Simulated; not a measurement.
TaSi₂:
```cif
data_Si6Ta3
_chemical_formula_sum 'Ta3 Si6'
_space_group_name_H-M_alt 'P 1'
_space_group_IT_number 1
_cell_length_a 4.78142
_cell_length_b 4.78142
_cell_length_c 6.55525
_cell_angle_alpha 90.000
_cell_angle_beta 90.000
_cell_angle_gamma 120.000
loop_
_space_group_symop_operation_xyz
  'x, y, z'
loop_
_atom_site_label
_atom_site_type_symbol
_atom_site_fract_x
_atom_site_fract_y
_atom_site_fract_z
_atom_site_occupancy
Ta1 Ta 0.00000 0.50000 0.33333 1
Ta2 Ta 0.50000 0.00000 0.00000 1
Ta3 Ta 0.50000 0.50000 0.66667 1
Si1 Si 0.84182 0.68364 0.00000 1
Si2 Si 0.15818 0.84182 0.66667 1
Si3 Si 0.31636 0.15818 0.33333 1
Si4 Si 0.15818 0.31636 0.00000 1
Si5 Si 0.84182 0.15818 0.66667 1
Si6 Si 0.68364 0.84182 0.33333 1
```

Relaxed with r²SCAN.

Decompose the optical modes at the zone centre into irreducible representations, and say which are infrared and Raman allowed.

Point group 622: Γ_opt = A1 + 2A2 + 3B1 + 2B2 + 4E1 + 4E2. Infrared: A2, E1. Raman: A1, E1, E2.

Assign frequencies (DFPT, DFT-r²SCAN with PAW potentials).

B2 112, E1 153, E2 156, B1 172, A2 233, E1 233, B2 254, E1 269, E2 299, B1 304, E2 344, A1 366, E1 367, A2 376, B1 379, E2 412 cm⁻¹.

Subscripts of B labels follow the axes of the standard setting.

Space group P6_422. The first step of the workflow began from a Materials Project structure, measured or hypothetical; the Crystallography Open Database files this formula in space group No. 181, but the cells were not matched. Its standing as an ambient phase is unchecked. The r²SCAN relaxation kept the symmetry of its start; its stability against distortions is not shown here. The run is not spin-polarised. As this level gives no gap, phonon frequencies hold no LO–TO term and depend on the k-mesh and smearing (Fermi–Dirac, 0.1 eV here). Spin–orbit coupling is left out wherever it is not named.

Potentials: the earlier of the program's two PAW sets.
